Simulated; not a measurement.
Input:

Input:
```yaml
crystal:
  lattice:
    - [0.0, 3.1089249275, 3.1089249275]
    - [3.1089249275, 0.0, 3.1089249275]
    - [3.1089249275, 3.1089249275, 0.0]
  atoms:
    - { symbol: Pb, position: [0.0, 0.0, 0.0] }
    - { symbol: Se, position: [0.5, 0.5, 0.5] }
kpoints:
  mp_grid: { grid: [8, 8, 8] }
  band_path:
    path:
      - [[0.0, 0.0, 0.0], [0.5, 0.0, 0.5], [0.625, 0.25, 0.625]]  # Γ-X-U
      - [[0.375, 0.375, 0.75], [0.0, 0.0, 0.0], [0.5, 0.5, 0.5], [0.5, 0.25, 0.75], [0.5, 0.0, 0.5]]  # K-Γ-L-W-X
      - [VBM, CBM]
    npoints: 18
basis: { xc_grid: 2 }
hamiltonian:
  xc: pbe
  pseudopotentials: { kind: paw }
scf:
  n_extra_bands: 8
  convergence: { dr2_threshold: 0.0000000001 }
  occupations: { method: fixed }
checkpoint: { write: static.run }
output:
  forces: true
  stress: true
  eigenvalues: true
  cutoff_correction: 700 eV
  dos:
    e_range: [-15.0, 12.0]
    de: 0.05
    nscf_kmesh: { grid: [12, 12, 12] }
    projected: { site_lists: { cell: [Pb, Se] } }
```

Output (shortened):

```
Pseudopotential: Pb, paw, valence charge 14
Pseudopotential: Se, paw, valence charge 16
Functional definition: PBE
Crystal: 2 atoms, lattice volume = 60.098 Å³
Basis set: ecut = 420 eV, 1211 PW (Γ), exchange–correlation on 60×60×60 points (8 copies of the dense FFT grid, shifted against one another)
Bands: 23, of which v1, the nominal top of the filled ones, is band 15 counted from 1 (14 counted from 0)
Symmetry: 48 space group operations
Space group: Fm-3m (ITA 225), of the structure as read, at distance tolerance 3.9e-5 Å
k-points: 29 of 512
SCF iter   1: F=—  HF=-17376.623823 eV  |F-HF|=—  |Δ(HF+E_count)|=         —  Δρ=5.73e-4  dr2=2.23e-4  ethr=1.77e-3  ⟨swp⟩=4.4  Hψ=2573  notcnv=0  defer=143
preconditioner: auto → none
SCF iter   2: F=—  HF=-17376.622982 eV  |F-HF|=—  |Δ(HF+E_count)|=   8.40e-4  Δρ=3.75e-4  dr2=4.34e-5  ethr=7.44e-7  ⟨swp⟩=2.1  Hψ=1401  notcnv=0  defer=166
SCF iter   3: F=—  HF=-17376.622989 eV  |F-HF|=—  |Δ(HF+E_count)|=   6.14e-6  Δρ=1.86e-4  dr2=1.05e-5  ethr=1.45e-7  ⟨swp⟩=2.0  Hψ=1006  notcnv=0  defer=153
SCF iter   4: F=—  HF=-17376.623004 eV  |F-HF|=—  |Δ(HF+E_count)|=   1.53e-5  Δρ=5.99e-5  dr2=2.61e-6  ethr=3.51e-8  ⟨swp⟩=2.3  Hψ=910  notcnv=0  defer=126
SCF iter   5: F=—  HF=-17376.623005 eV  |F-HF|=—  |Δ(HF+E_count)|=   1.12e-6  Δρ=1.97e-5  dr2=2.54e-7  ethr=8.69e-9  ⟨swp⟩=2.0  Hψ=853  notcnv=0  defer=102
SCF iter   6: F=—  HF=-17376.623005 eV  |F-HF|=—  |Δ(HF+E_count)|=   1.04e-7  Δρ=4.98e-6  dr2=1.19e-8  ethr=8.47e-10  ⟨swp⟩=2.4  Hψ=998  notcnv=0  defer=102
SCF iter   7: F=—  HF=-17376.623005 eV  |F-HF|=—  |Δ(HF+E_count)|=   2.29e-9  Δρ=3.15e-6  dr2=5.46e-9  ethr=3.96e-11  ⟨swp⟩=2.0  Hψ=1010  notcnv=0  defer=102
SCF iter   8: F=—  HF=-17376.623005 eV  |F-HF|=—  |Δ(HF+E_count)|=   3.93e-9  Δρ=1.30e-6  dr2=9.07e-10  ethr=1.82e-11  ⟨swp⟩=2.0  Hψ=923  notcnv=0  defer=102
SCF iter   9: F=-17376.623005 eV  HF=-17376.623005 eV  |F-HF|=7.64e-11  |Δ(HF+E_count)|=  7.35e-10  Δρ=2.79e-7  dr2=3.98e-11  ethr=1.00e-12  ⟨swp⟩=9.3  Hψ=4585  notcnv=0
SCF 1 converged in 9 iterations: F = -17376.623005 eV  dr2 = 3.98e-11
NSCF: frozen V_eff on 16 k-points
NSCF: frozen V_eff on 16 k-points
NSCF: frozen V_eff on 16 k-points
NSCF: frozen V_eff on 16 k-points
NSCF: frozen V_eff on 4 k-points
NSCF: frozen V_eff on 6 k-points
NSCF: frozen V_eff on 3 k-points
NSCF: frozen V_eff on 3 k-points
NSCF: frozen V_eff on 3 k-points
NSCF: frozen V_eff on 129 k-points
NSCF: frozen V_eff on 72 k-points
SCF converged after 9 iterations
Free energy (F): -17376.623005 eV
Harris-Foulkes:  -17376.623005 eV  (|F-HF|=7.64e-11)
Internal energy: -17376.623005 eV  (E = F + TS)
E sigma→0 (E₀):  -17376.623005 eV
Estimated correction to a cutoff of 700 eV: -0.001197 eV
Fermi energy:    8.250913 eV
--- Per-component energies (eV) ---
  E_band       = -442.822179
  E_kinetic    = 404.907316
  E_local      = -3602.438621  (includes V_loc(G=0)·N_el)
  E_nonlocal   = -245.922423
  E_hartree    = 1671.668680
  E_xc         = -325.236395
  E_vxc        = -230.735871  (∫ρ·V_xc dr)
  E_paw        = -12314.659108  (= ΣΔE_a)
  E_vpaw       = -111.969766  (= ΣTr[D̂ρ^β])
  E_aug_tail   = -0.000541  (compensation charges beyond the density's cutoff)
  E_ewald      = -2964.941913
  E_smearing   =  0.000000  (= −TS)
  E_closure    = 0.000000  (closes the sum)
  Σ components = -17376.623005   (vs F -17376.623005, Δ=0.00e0)
  [band-id]    e_kinetic+e_local+e_nonlocal+2·e_hartree+e_vxc+e_vpaw+e_augmentation_tail = -442.822546   (vs E_band -442.822179, Δ=-3.66e-4)
--- Forces (eV/Å), atoms counted from 1 ---
  atom   1  Pb     0.00000000     0.00000000     0.00000000
  atom   2  Se     0.00000000     0.00000000     0.00000000
  max |Σ_I F_I| component: 0.0 eV/Å
--- Stress (GPa, compression-positive) ---
       -0.006961       0.000000       0.000000
        0.000000      -0.006961       0.000000
        0.000000       0.000000      -0.006961
  P = ⅓ Tr σ = -0.0070 GPa (-0.070 kbar)
--- Band table (eV; the first three rows and the last of 29) ---
  k-point 0: bands = ["-38.7564", "-38.7564", "-38.7544", "-38.7544", "-38.7544", "-8.4927", "-8.4927", "-8.4927", "-8.4867", "-8.4867", "-4.9292", "1.9127", "6.6093", "6.6093", "6.6093", "12.8874", "12.8874", "12.8874", "14.9022", "14.9022", "14.9022", "16.4028", "16.5918"]
  k-point 1: bands = ["-38.7564", "-38.7564", "-38.7544", "-38.7544", "-38.7544", "-8.4921", "-8.4918", "-8.4918", "-8.4864", "-8.4864", "-4.8209", "1.5801", "6.6472", "6.6472", "6.8361", "11.8887", "12.2717", "12.2717", "14.7135", "15.2291", "15.2291", "17.4406", "17.8937"]
  k-point 2: bands = ["-38.7564", "-38.7564", "-38.7544", "-38.7544", "-38.7544", "-8.4978", "-8.4978", "-8.4909", "-8.4778", "-8.4778", "-4.5257", "0.8248", "6.7578", "6.7578", "7.3156", "10.4570", "11.2213", "11.2213", "14.8836", "16.0703", "16.0703", "19.2605", "20.0377"]
  k-point 28: bands = ["-38.7564", "-38.7564", "-38.7544", "-38.7544", "-38.7544", "-8.5570", "-8.4865", "-8.4821", "-8.4821", "-8.4557", "-3.6393", "0.4389", "4.3950", "4.3950", "7.5760", "10.2057", "13.1939", "13.1939", "15.9288", "15.9288", "19.8957", "20.7350", "20.9534"]
```

Cost: about 19 core-seconds (a rough figure) on shared cores.

The cell was relaxed with PBE under the symmetry of its start. Scalar-relativistic: spin–orbit coupling is off unless named, which matters more the heavier the elements.

Potentials: the later of the program's two PAW sets.

The program is a plane-wave DFT code.
